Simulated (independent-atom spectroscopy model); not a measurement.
X-ray reflectivity of Pt / SiO₂

Model calculation of the specular X-ray reflectivity by Parratt recursion with Névot-Croce roughness and Henke factors; no beam divergence or background; θ is the grazing angle of incidence, not 2θ. Photon energy 8047.8 eV; layers from the top.

| layer | density (g/cm³) | thickness (nm) | roughness of its top (nm) |
| --- | --- | --- | --- |
| Pt | 20.53 | 2.76 | 0.46 |
| SiO₂ | 2.2 | substrate | 0.85 |

(θ (°), log₁₀ R): (0.100, -0.02), (0.150, -0.03), (0.200, -0.05), (0.250, -0.15), (0.300, -0.23), (0.350, -0.32), (0.400, -0.40), (0.450, -0.50), (0.500, -0.59), (0.550, -0.69), (0.600, -0.80), (0.650, -0.91), (0.700, -1.02), (0.750, -1.14), (0.800, -1.26), (0.850, -1.38), (0.900, -1.51), (0.950, -1.65), (1.000, -1.79), (1.050, -1.93), (1.100, -2.08), (1.150, -2.24), (1.200, -2.39), (1.250, -2.55), (1.300, -2.72), (1.350, -2.88), (1.400, -3.05), (1.450, -3.20), (1.500, -3.35), (1.550, -3.47), (1.600, -3.58), (1.650, -3.68), (1.700, -3.75), (1.750, -3.81), (1.800, -3.87), (1.850, -3.92), (1.900, -3.97), (1.950, -4.02), (2.000, -4.08), (2.050, -4.14), (2.100, -4.21), (2.150, -4.28), (2.200, -4.35), (2.250, -4.43), (2.300, -4.50), (2.350, -4.59), (2.400, -4.67), (2.450, -4.75), (2.500, -4.84), (2.550, -4.93)

The reflectivity stays below one half from 0.35° on. Away from its ends the grid shows no minima deeper than 0.02 in log₁₀ R, and log₁₀ R is -4.9 at 2.55°.
